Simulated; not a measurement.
The guess for NaTlO was made by a generator: random cell by space group and Wyckoff sites (P4/mmm, No. 123). Lengths were set from tabulated atomic sizes, so they are only a guess.

```
Na Tl O
1.0
     3.34914    0.00000    0.00000
     0.00000    3.34914    0.00000
     0.00000    0.00000    7.00912
Na Tl O
1 1 1
Direct
  0.50000 0.50000 0.50000
  0.50000 0.50000 0.00000
  0.00000 0.00000 0.00000
```

Method: DFT PBE, scalar-relativistic, plane waves, PAW. Cutoff 420 eV, Gaussian smearing, Γ-centred meshes. Cell and atoms relax first on a coarse mesh and then on a finer one. In between, the cell is made exact in the group found at 0.06 Å. In metals the finer mesh still leaves noise of several meV/atom or more. The steps can't lower the symmetry of their start. No spin polarisation.

A guess keeps its type if space group and coordination stay and the shape of the cell changes little (axis ratios within about 15 %, angles within 6°); the volume may change.

Q: Does this structure survive the relaxation?

A: It keeps its type. The symmetry stays P4/mmm (No. 123). The volume per atom grows by 6.9 %, from 26.2 to 28.0 Å³. The shortest distance goes from 2.37 Å (Tl–O) to 2.45 Å (Tl–O). The ratio c/a of the conventional cell changes by a factor of 0.97. Counting neighbours within 15 % of an atom's shortest distance, the start has Na 6, O 4, Tl 4 and the end Na 6, O 4, Tl 4.

Formation energies are uncorrected and refer to the elements' standard structures at the same level (O₂ as a molecule).

Q: At what energy does it end?

A: −0.14 eV/atom. Whether it is stable depends on the other phases of the system, which aren't compared here.

The last run used a 14×14×8 mesh (in the run's order of axes) for its 3-atom cell and Gaussian smearing of 0.10 eV. These runs have no spin–orbit coupling, which can matter for Tl. A structure relaxed within its symmetry needn't be a true minimum.

Wall times with 3 atoms in the input, where recorded: PBE single point, 2.4 s; PBE cell relaxation (2 runs), 13 to 38 s each. They ran on one thread of Arm Neoverse V1. Launch command: `dft run input.yaml --threads 1 --pin off --max-ram 2048MiB --backend cpu --events-out ev --progress --plain --runs-dir out`. The times give a sense of scale, and aren't a controlled comparison. The hosts were shared, so the times are rough. The program was a development build.
